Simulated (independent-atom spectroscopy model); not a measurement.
# CeO₂: X-ray fluorescence

Material: CeO₂, density 7.22 g/cm³ (nominal value). Calculated with the Sherman equation for a thick sample under monochromatic light: primary fluorescence only, ideal detector. Only a fixed set of main lines is modelled (Kα, Kβ; from Sc Lℓ, Lη, Lα, Lβ1-4,6,15, Lγ1-3; from Gd Mα and Mβ, which are rough), and Siegbahn partners within 80 eV are merged at their weighted mean. Lines under 1 keV or 0.3 % are left out.

Conditions: 12 keV photons, incidence 45°, take-off 45° from the surface.

| energy (keV) | assignment | relative intensity | depth (μm) |
| --- | --- | --- | --- |
| 4.289 | Ce Lℓ | 3.1 | 2.2 |
| 4.730 | Ce Lη | 1.5 | 2.6 |
| 4.838 | Ce Lα1,2 | 100.0 | 2.7 |
| 5.263 | Ce Lβ1 | 65.8 | 3.2 |
| 5.276 | Ce Lβ4 | 10.6 | 3.2 |
| 5.363 | Ce Lβ3 | 16.6 | 3.3 |
| 5.434 | Ce Lβ6 | 1.1 | 3.3 |
| 5.613 | Ce Lβ2,15 | 20.8 | 3.5 |
| 6.054 | Ce Lγ1 | 6.7 | 2.0 |
| 6.335 | Ce Lγ2,3 | 3.3 | 1.7 |

The depth is the 1/e sampling depth of each line in this geometry.

No peak is listed for O: its lines are not excited, lie outside the range or fall under the cut.
